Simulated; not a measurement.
CaF2 (fluorite, space group No. 225) at seven volumes, the unnamed program at the r²SCAN level (PAW), scaled uniformly. One row is withheld.

| V (Å³/atom) | P (GPa) | gap on the k-mesh (eV) |
|---|---|---|
| 12.203 | 10.45 | 8.64 |
| 12.605 | 6.37 | 8.43 |
| 13.007 | ? | ? |
| 13.409 | 0.00 | 8.05 |
| 13.812 | -2.47 | 7.87 |
| 14.214 | -4.57 | 7.71 |
| 14.616 | -6.35 | 7.55 |

Question: Fit the shown pressures and predict the withheld one.

Answer: Third-order Birch–Murnaghan: P = (3/2)B₀(x^(7/2) − x^(5/2))[1 + (3/4)(B′ − 4)(x − 1)] with x = (V₀/V)^(2/3). Least squares on the six rows gives V₀ = 13.410 Å³/atom, B₀ = 89.49 GPa, B′ = 4.52. At V = 13.007, x = 1.0206 and P = 2.93 GPa. The run itself gave 2.92 GPa.

Question: Do the same for the gap.

Answer: A parabola in y = ln(V/V₀) gives E_g = 8.05 + (-6.0)y + (3)y² eV; at y = -0.0305 that is 8.23 eV. The run gave 8.24 eV.

Space group Fm-3m (fluorite). Symmetry was held in the r²SCAN relaxation.

Potentials: the later of the program's two PAW sets.
